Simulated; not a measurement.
Input and command of a plane-wave DFT calculation:

```yaml
crystal:
  lattice:
    - [3.9361765094, 0.0, 0.0]
    - [0.0, 3.9361765094, 0.0]
    - [0.0, 0.0, 3.9361765094]
  atoms:
    - { symbol: Pt, position: [0.0, 0.5, 0.5] }
    - { symbol: Pt, position: [0.5, 0.0, 0.5] }
    - { symbol: Pt, position: [0.5, 0.5, 0.0] }
    - { symbol: Pb, position: [0.0, 0.0, 0.0] }
basis:
  ecutwfc: 420
kpoints:
  mp_grid: { grid: [10, 10, 10] }
hamiltonian:
  xc: pbesol
scf:
  occupations: { method: gaussian, width: 0.1 }
output:
  forces: true
  stress: true
  eigenvalues: true
relax:
  adjacent_minimum: "off"
  f_tol: 0.008
  max_steps: 50
  cell: { stress_tol: 0.08, p_target: 25.0 }
```

```bash
dft run input.yaml --threads 1 --pin off --max-ram 2560MiB --backend cpu --events-out ev --progress --plain --runs-dir out
```

Processor: Intel(R) Xeon(R) Platinum 8488C (Sapphire Rapids), 1 thread, on a host shared with other jobs.

Q: Estimate time, memory and problem size.

A: About 22 s on 1 thread of Intel(R) Xeon(R) Platinum 8488C (Sapphire Rapids), with other jobs on the host, peak memory 0.48 GiB. It solves 41 bands at 56 k points (the mesh reduced by symmetry) with about 1213 plane waves (on the last cell), in 23 SCF iterations over 4 ionic steps.
